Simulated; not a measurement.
HfO$_{2}$ (rutile, P4_2/mnm) under volume change, PBEsol in a plane-wave PAW code, shape and atoms relaxed at each volume.

| V (Å³/atom) | E − E(relaxed) (meV/atom) | P (GPa) | gap on the k-mesh (eV) |
|---|---|---|---|
| 11.357 | 81.6 | 25.30 | 4.23 |
| 11.732 | 34.3 | 15.49 | 4.10 |
| 12.106 | 8.1 | 7.13 | 3.99 |
| 12.481 | 0.0 | 0.00 | 3.89 |
| 12.855 | 7.3 | -6.06 | 3.81 |
| 13.229 | 27.4 | -11.11 | 3.74 |
| 13.604 | 58.5 | -15.34 | 3.69 |

Question: What does a third-order Birch–Murnaghan fit give for V₀, B₀ and B′?

Answer: V₀ = 12.48 Å³/atom, B₀ = 217 GPa, B′ = 4.5.

Question: How does the gap respond to pressure near equilibrium?

Answer: dE_g/d ln V ≈ -3.0 eV, so dE_g/dP = −(dE_g/d ln V)/B₀ ≈ 14 meV/GPa (for the gap sampled on this mesh).

The first step of the workflow began from a Materials Project structure, measured or hypothetical; the Crystallography Open Database copy checked does not list it. It is not the phase usual at ambient conditions (monoclinic, space group No. 14). The cell was relaxed with PBEsol under the symmetry of its start; whether a distortion lowers the energy is not shown. The run is not spin-polarised. Scalar-relativistic: spin–orbit coupling is off unless named, which matters more the heavier the elements.

Potentials: the later of the program's two PAW sets.
